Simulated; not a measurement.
Input file for the program:

Input:
```yaml
crystal:
  lattice:
    - [0.0, 2.6919851947, 2.6919851947]
    - [2.6919851947, 0.0, 2.6919851947]
    - [2.6919851947, 2.6919851947, 0.0]
  atoms:
    - { symbol: Cd, position: [0.0, 0.0, 0.0] }
    - { symbol: F, position: [0.25, 0.25, 0.25] }
    - { symbol: F, position: [0.75, 0.75, 0.75] }
kpoints:
  mp_grid: { grid: [9, 9, 9] }
basis: { xc_grid: 2 }
hamiltonian:
  xc: pbesol
  pseudopotentials: { kind: paw }
scf:
  occupations: { method: gaussian, width: 0.01 }
relax:
  f_tol: 0.002
  max_steps: 60
  cell: { stress_tol: 0.015 }
output: { eigenvalues: true }
```

Output (shortened):

```
Pseudopotential: Cd, paw, valence charge 20
Pseudopotential: F, paw, valence charge 7
Functional definition: PBEsol
Crystal: 3 atoms, lattice volume = 39.016 Å³
Basis set: ecut = 420 eV, 749 PW (Γ), exchange–correlation on 54×54×54 points (8 copies of the dense FFT grid, shifted against one another)
Bands: 21, of which v1, the nominal top of the filled ones, is band 17 counted from 1 (16 counted from 0)
Symmetry: 48 space group operations
Space group: Fm-3m (ITA 225), of the structure as read, at distance tolerance 3.4e-5 Å
k-points: 35 of 729
SCF iter   1: F=—  HF=-9785.883635 eV  |F-HF|=—  |Δ(HF+E_count)|=         —  Δρ=1.67e-2  dr2=7.01e-2  ethr=1.77e-3  ⟨swp⟩=5.0  Hψ=3046  notcnv=0
preconditioner: auto → none
SCF iter   2: F=—  HF=-9785.868105 eV  |F-HF|=—  |Δ(HF+E_count)|=   1.55e-2  Δρ=8.20e-3  dr2=1.49e-2  ethr=2.06e-4  ⟨swp⟩=2.0  Hψ=1610  notcnv=0
SCF iter   3: F=—  HF=-9785.863631 eV  |F-HF|=—  |Δ(HF+E_count)|=   4.47e-3  Δρ=8.49e-4  dr2=1.51e-4  ethr=4.39e-5  ⟨swp⟩=2.0  Hψ=1311  notcnv=0
SCF iter   4: F=—  HF=-9785.863648 eV  |F-HF|=—  |Δ(HF+E_count)|=   1.68e-5  Δρ=3.92e-4  dr2=2.14e-5  ethr=4.44e-7  ⟨swp⟩=2.5  Hψ=1072  notcnv=0
SCF iter   5: F=—  HF=-9785.863685 eV  |F-HF|=—  |Δ(HF+E_count)|=   3.70e-5  Δρ=1.31e-5  dr2=2.41e-8  ethr=6.30e-8  ⟨swp⟩=2.5  Hψ=1286  notcnv=0
SCF iter   6: F=-9785.863685 eV  HF=-9785.863685 eV  |F-HF|=4.40e-9  |Δ(HF+E_count)|=   8.22e-8  Δρ=3.01e-6  dr2=9.96e-10  ethr=7.08e-11  ⟨swp⟩=2.0  Hψ=2402  notcnv=0
the search or the solves at the SCF's close seem to have found levels that the self-consistency loop had missed (the run counts 1) …
SCF 1 converged in 6 iterations: F = -9785.863685 eV  dr2 = 9.96e-10
relax step   1: F+E_penalty+E_count = -9785.86368517 eV  Δ(F+E_penalty+E_count) = +0.000e0 eV  max|allowed force component| = 5.782e-18 eV/Å  Δτ_max = 0.0000 Å  P = -0.004 GPa  Ω = 39.016 Å³  (6 SCF iters, dr2 threshold 1.00e-7 eV, accepted)
Crystal: 3 atoms, lattice volume = 39.016 Å³
iter 1 solved again at ethr=1.48e-8 eV; its pass at ethr=3.10e-3 eV (dr2=5.04e-6 eV) is discarded
SCF iter   1: F=—  HF=-9785.863663 eV  |F-HF|=—  |Δ(HF+E_count)|=         —  Δρ=4.66e-6  dr2=3.10e-9  ethr=1.48e-8  ⟨swp⟩=3.0  Hψ=5154  notcnv=0
preconditioner: auto → none
SCF iter   2: F=—  HF=-9785.863685 eV  |F-HF|=—  |Δ(HF+E_count)|=   2.17e-5  Δρ=2.85e-6  dr2=1.66e-9  ethr=9.11e-12  ⟨swp⟩=2.5  Hψ=1361  notcnv=0
SCF iter   3: F=—  HF=-9785.863685 eV  |F-HF|=—  |Δ(HF+E_count)|=  2.15e-10  Δρ=1.23e-6  dr2=1.57e-10  ethr=4.89e-12  ⟨swp⟩=2.2  Hψ=1020  notcnv=0
SCF iter   4: F=—  HF=-9785.863685 eV  |F-HF|=—  |Δ(HF+E_count)|=  6.71e-10  Δρ=4.66e-7  dr2=2.75e-11  ethr=1.00e-12  ⟨swp⟩=2.0  Hψ=1027  notcnv=0
SCF iter   5: F=—  HF=-9785.863685 eV  |F-HF|=—  |Δ(HF+E_count)|=  1.09e-10  Δρ=1.68e-7  dr2=6.83e-12  ethr=1.00e-12  ⟨swp⟩=1.9  Hψ=799  notcnv=0
SCF iter   6: F=-9785.863685 eV  HF=-9785.863685 eV  |F-HF|=0.00e0  |Δ(HF+E_count)|=  1.09e-11  Δρ=3.79e-8  dr2=3.59e-13  ethr=1.00e-12  ⟨swp⟩=4.9  Hψ=2626  notcnv=0
SCF 2 converged in 6 iterations: F = -9785.863685 eV  dr2 = 3.59e-13
relax step   2: F+E_penalty+E_count = -9785.86368517 eV  Δ(F+E_penalty+E_count) = -5.421e-10 eV  max|allowed force component| = 6.939e-18 eV/Å  Δτ_max = 0.0000 Å  P = -0.004 GPa  Ω = 39.016 Å³  stress off target by 4.12e-3 GPa  SCF on the basis re-selected at …
basis re-selected at this cell: Δ(F+E_penalty+E_count) = -5.421e-10 eV, ΔP = +0.000 GPa vs the last step
the relaxation is at rest under the 48 symmetry operations that the run kept from its start: a minimum is not shown …
SCF converged after 6 iterations
Stability not checked: this state was not tested for a lower state beside it, because too few of the mixer's solves of this state at the end of the SCF gave a …
Free energy (F): -9785.863685 eV
Harris-Foulkes:  -9785.863685 eV  (|F-HF|=0.00e0)
Internal energy: -9785.863685 eV  (E = F + TS)
E sigma→0 (E₀):  -9785.863685 eV
Fermi energy:    7.803004 eV
--- Per-component energies (eV) ---
  E_band       = -482.892772
  E_kinetic    = 916.823850
  E_local      = -4228.290535  (includes V_loc(G=0)·N_el)
  E_nonlocal   = 187.998070
  E_hartree    = 1869.519788
  E_xc         = -331.106443
  E_vxc        = -421.759311  (∫ρ·V_xc dr)
  E_paw        = -4404.543163  (= ΣΔE_a)
  E_vpaw       = -676.708486  (= ΣTr[D̂ρ^β])
  E_aug_tail   = 0.004032  (compensation charges beyond the density's cutoff)
  E_ewald      = -3796.696130
  E_core_change = 0.426845  (= ΣΔE_core)
  E_smearing   =  0.000000  (= −TS)
  E_closure    = 0.000000  (closes the sum)
  Σ components = -9785.863685   (vs F -9785.863685, Δ=0.00e0)
  [band-id]    e_kinetic+e_local+e_nonlocal+2·e_hartree+e_vxc+e_vpaw+e_augmentation_tail = -482.892802   (vs E_band -482.892772, Δ=-3.03e-5)
--- Forces (eV/Å), atoms counted from 1 ---
  atom   1  Cd     0.00000000     0.00000000     0.00000000
  atom   2  F      0.00000000     0.00000000     0.00000000
  atom   3  F      0.00000000     0.00000000     0.00000000
  max |Σ_I F_I| component: 1.39e-17 eV/Å
--- Stress (GPa, compression-positive) ---
       -0.004125       0.000000       0.000000
        0.000000      -0.004125       0.000000
        0.000000       0.000000      -0.004125
  P = ⅓ Tr σ = -0.0041 GPa (-0.041 kbar)
--- Band table (eV; the first three rows and the last of 35) ---
  k-point 0: bands = ["-91.9056", "-53.0414", "-53.0414", "-53.0414", "-14.3783", "-13.2421", "0.7160", "0.7160", "0.7160", "1.9756", "1.9756", "5.3405", "5.3405", "5.3405", "5.8600", "5.8600", "5.8600", "9.2892", "18.8591", "18.8591", "18.8591"]
  k-point 1: bands = ["-91.9056", "-53.0417", "-53.0415", "-53.0415", "-14.3376", "-13.2782", "0.7643", "0.7643", "0.8503", "1.9599", "1.9599", "4.9394", "5.2591", "5.2591", "5.7766", "5.8657", "5.8657", "9.7658", "18.2699", "19.0451", "19.0451"]
  k-point 2: bands = ["-91.9056", "-53.0425", "-53.0416", "-53.0416", "-14.2246", "-13.3779", "0.8831", "0.8831", "1.2212", "1.9393", "1.9393", "4.2659", "5.0265", "5.0265", "5.3536", "5.8908", "5.8908", "10.8774", "17.2294", "19.5426", "19.5426"]
  k-point 34: bands = ["-91.9055", "-53.0433", "-53.0430", "-53.0423", "-13.7970", "-13.7277", "1.2747", "1.6376", "1.6577", "1.8874", "1.9500", "2.8380", "3.7730", "4.5362", "5.0188", "5.7428", "6.3167", "14.2339", "16.9985", "18.3106", "18.3677"]
--- Relaxed structure (1 steps of the walk, 1 accepted, 1 SCFs on fresh bases) ---
  F+E_penalty+E_count = -9785.86368517 eV   max|allowed force component| = 6.939e-18 eV/Å   (the final SCF, on the basis selected at the relaxed cell)
  cell:  # Å, volume = 39.0165 Å³
    - [0.0, 2.6919851947, 2.6919851947]
    - [2.6919851947, 0.0, 2.6919851947]
    - [2.6919851947, 2.6919851947, 0.0]
  atoms:
    - { symbol: Cd, position: [0.0, 0.0, 0.0] }
    - { symbol: F, position: [0.25, 0.25, 0.25] }
    - { symbol: F, position: [0.7500000000000001, 0.7500000000000001, 0.7500000000000001] }
```

Cost: about 2.2 core-seconds (a rough figure) on shared cores.

Symmetry was held in the PBEsol relaxation. Spin–orbit coupling is left out wherever it is not named.

Potentials: the later of the program's two PAW sets.

The program is a plane-wave DFT code.
